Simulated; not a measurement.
Computed minus measured volume (%) for the class «crystals with elements from indium on», with measured values reduced to the static lattice (zero-point effects removed); static-lattice DFT (plane waves, PAW), no fitted corrections.

The last column compares like with like; the sets of the other columns can differ by functional.

```
functional  phases  mean  median  mean absolute  10th percentile  90th percentile  share above zero (%)  mean absolute, this / PBE on shared phases (number)
----------  ------  ----  ------  -------------  ---------------  ---------------  --------------------  ---------------------------------------------------
PBE             12   5.0     5.1            5.0              1.9              7.9                   100                                                    –
PBEsol           9   0.5     0.5            1.4             -1.7              2.2                    67                                        1.4 / 5.3 (9)
r²SCAN           9   3.0     3.0            3.0              0.5              5.0                   100                                        3.0 / 5.1 (9)
LDA             10  -1.6    -1.4            1.6             -2.5             -0.8                     0                                        1.6 / 6.0 (9)
```

PBE: Some cases that may be named, with their rank among the 12 from the lowest: Hf, hcp (Mg type) 1.1 % (rank 1); Ta, bcc (W type) 1.8 % (rank 2); Bi, A7 (α-As type) 5.0 % (rank 6); InP, zinc blende 5.3 % (rank 7); InSb, zinc blende 8.0 % (rank 11); Sn, diamond 8.5 % (rank 12).

Main sources of the measured values: Daniel Mejia-Rodriguez, S. B. Trickey, Physical review. B. (2018), arXiv:1807.09216 (8); K. Lejaeghere, V. Van Speybroeck, G. Van Oost et al., Critical reviews in solid state and materials sciences (2013), arXiv:1204.2733 (5). Thermal and zero-point effects are part of the differences unless removed. Counted is every phase computed here with the space group of the measured one (and its sites, where the table gives them), a cell at rest and a checked measured value, whatever its miss; left out are measured values whose sources disagree or whose phase is assumed, solids of gases (flat energy surfaces), α-Mn (its cell cannot hold its order), one run of grey As with plain r²SCAN (listed as faulty; its layers came apart, a miss of about +30 % in volume), phases set aside for tests, runs that warned of a lower state, left its symmetry open or disagreed on a gap between mesh and path, and filed cells over 0.3 eV/atom above the elements; 12 phases of this class that reached the table have a measured value on another basis or fall under these rules. The largest misses, which weigh on the means more than on the medians, may be other minima, other states or faults of the measured value.

Not the usual ambient phase: Sn, diamond. All cells were relaxed under the symmetry of their starts (and spin orders); stability against distortions was not tested throughout. Named crystals with no word on spin ran without spin polarisation. Spin–orbit coupling is left out wherever it is not named.

Potentials: the earlier of the program's two PAW sets. The files were generated under PBE; for other functionals the program regenerates the frozen cores, and for LDA and PBEsol the local potential too.

The program is a plane-wave DFT code.
